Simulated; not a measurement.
Calculated ⁵⁷Fe Mössbauer parameters for FeF₃

Cell: a computed structure from the Materials Project (it need not be an observed phase), atoms as given.

```yaml
crystal:
  lattice:
    - [0.00000, 5.17266, 5.17266]
    - [5.17266, 0.00000, 5.17266]
    - [5.17266, 5.17266, 0.00000]
  atoms:
    - { symbol: Fe, position: [0.12500, 0.12500, 0.62500] }
    - { symbol: Fe, position: [0.12500, 0.62500, 0.12500] }
    - { symbol: Fe, position: [0.12500, 0.12500, 0.12500] }
    - { symbol: Fe, position: [0.62500, 0.12500, 0.12500] }
    - { symbol: F, position: [0.18644, 0.81356, 0.81356] }
    - { symbol: F, position: [0.18644, 0.18644, 0.81356] }
    - { symbol: F, position: [0.81356, 0.18644, 0.81356] }
    - { symbol: F, position: [0.06356, 0.43644, 0.06356] }
    - { symbol: F, position: [0.43644, 0.43644, 0.06356] }
    - { symbol: F, position: [0.43644, 0.06356, 0.06356] }
    - { symbol: F, position: [0.18644, 0.81356, 0.18644] }
    - { symbol: F, position: [0.06356, 0.43644, 0.43644] }
    - { symbol: F, position: [0.43644, 0.06356, 0.43644] }
    - { symbol: F, position: [0.81356, 0.18644, 0.18644] }
    - { symbol: F, position: [0.06356, 0.06356, 0.43644] }
    - { symbol: F, position: [0.81356, 0.81356, 0.18644] }
```

Atoms are numbered from 1 in the order listed; like atoms form one site, named after its first atom.

Level of theory: DFT, PBE+U (U = 4.0 eV on Fe d), plane waves and PAW, scalar-relativistic, collinear spin, 420 eV cutoff, Γ-centred 4×4×4 k-points, Fermi–Dirac smearing 0.02 eV. Start moments as typed (μB): 5 -5 5 -5 0 0 0 0 0 0 0 0 0 0 0 0 by atom. The program fits them to the shells of the files, so those used differ somewhat.

Isomer shifts (against α-Fe) follow from the electron density at the nucleus, δ = α(ρ − ρ₀), with α = -0.366 mm s⁻¹ a₀³ and ρ₀ = 14904.00 a₀⁻³ from a line fitted to 10 measured compounds at this level of theory (rms miss 0.11 mm/s). ΔE_Q = ½eQV_zz(1 + η²/3)^½ with Q = 0.160 b for the 14.4 keV state. B_c is the Fermi-contact field along the atom's own moment; orbital and dipolar fields are not included.

**Question.** Where do the absorption lines lie when the magnetic splitting is averaged out (above the ordering temperature, with the gradients of this state)?

**Answer.** Fe (4 atoms a cell): δ = 0.49, |ΔE_Q| = 0.18 mm/s, a doublet at 0.40 and 0.58 mm/s.

**Question.** And the six lines of Fe from the contact field alone, leaving the quadrupole term aside?

**Answer.** With |B_c| = 37.8 T and nuclear moments 0.090604 and -0.15532 μN the lines lie at -5.61, -3.04, -0.48, 1.45, 4.02, 6.58 mm/s, in the ratio 3:2:1:1:2:3 for a powder.

The largest force is 0.3 eV/Å, so the atoms aren't at the calculated equilibrium and relaxing them would move these values. With these PAW files V_zz is typically within 2 to 3 % of all-electron values, but misses above 10 % occur on Fe. The magnetic order is the one that the run reached from its start moments, not necessarily the measured one. Semilocal functionals underestimate the core's spin polarisation, so contact fields of ionic iron come out too small in magnitude.

The run took 3.5 min of wall time (3.5 min of CPU time) and 1.3 GiB at its peak, on 1 thread of Intel Xeon Processor @ 2.70GHz (x86_64; 62 cores open to the job, memory cap 3.0 GiB, no GPU), a shared host with a load of 0.9 a core.
